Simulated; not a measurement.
RaTe (NiAs-type structure)

Computed with an electronic-structure code (plane waves, PAW, 600 eV cutoff): LDA, scalar-relativistic, no spin polarisation, 6×6×4 k-mesh, Gaussian smearing of 0.05 eV. The datasets are the program's generated set soft_2.

```xyz
4
Lattice="4.8910 0.0000 0.0000 -2.4455 4.2357 0.0000 0.0000 0.0000 8.5940" Properties=species:S:1:pos:R:3 pbc="T T T"
Ra    0.0000    0.0000    0.0000
Ra    0.0000    0.0000    4.2970
Te    0.0000    2.8238    2.1485
Te    2.4455    1.4119    6.4455
```

This is a trial structure: the heavier alkaline earths' oxides and chalcogenides take the rock-salt structure.

The cell is relaxed to zero pressure at this level.

Path: Γ–M–K–Γ–A–L–H–A | L–M | H–K, with Γ = (0.000, 0.000, 0.000), M = (0.500, 0.000, 0.000), K = (0.333, 0.333, 0.000), A = (0.000, 0.000, 0.500), L = (0.500, 0.000, 0.500), H = (0.333, 0.333, 0.500) in reciprocal vectors of the calculation's cell.

Levels between -6 and 6 eV from the Fermi level at the path's named points:
| point | below E_F (eV) | above E_F (eV) |
| --- | --- | --- |
| Γ | -3.25 -1.79 -1.79 -1.06 -0.87 -0.87 | 0.95 1.48 2.52 2.52 2.66 2.66 3.23 5.27 5.29 5.29 5.56 5.56 |
| M | -3.15 -2.32 -1.93 -1.60 -1.31 -1.07 | 0.87 2.22 3.87 4.08 4.34 4.41 4.90 5.08 5.24 5.33 5.79 5.88 |
| K | -2.75 -2.22 -2.22 -1.76 -1.76 -1.03 | 2.66 2.69 2.69 3.31 3.36 3.36 5.15 5.15 |
| A | -2.42 -2.42 -1.40 -1.40 -1.40 -1.40 | 2.30 2.30 3.07 3.07 3.07 3.07 3.28 3.28 4.29 4.29 4.29 4.29 5.12 5.12 |
| L | -2.50 -2.50 -1.72 -1.72 -1.52 -1.52 | 1.81 1.81 3.23 3.23 4.82 4.82 4.89 4.89 5.27 5.27 5.90 5.90 |
| H | -2.29 -2.29 -1.93 -1.93 -1.71 -1.71 | 2.56 2.56 3.64 3.64 3.65 3.65 4.70 4.70 4.81 4.81 |

Task: By these bands, is it a metal or an insulator, and if it has a gap, where are the band edges on this path?

Result: An insulator with a gap of 1.75 eV on the path, the valence band topping at Γ and the conduction band bottoming at M; the smallest direct gap is 1.82 eV.

Formal charges Ra²⁺, Te²⁻ balance and leave closed shells on every ion, so a band insulator is expected, and the gap is 1.75 eV.

Cost: 55 s on 4 threads of Arm Neoverse N1, on a shared host, peak memory 1.6 GiB.

Semilocal functionals underestimate band gaps, commonly by a third or more. Spin–orbit coupling, which matters for such heavy elements, is left out.
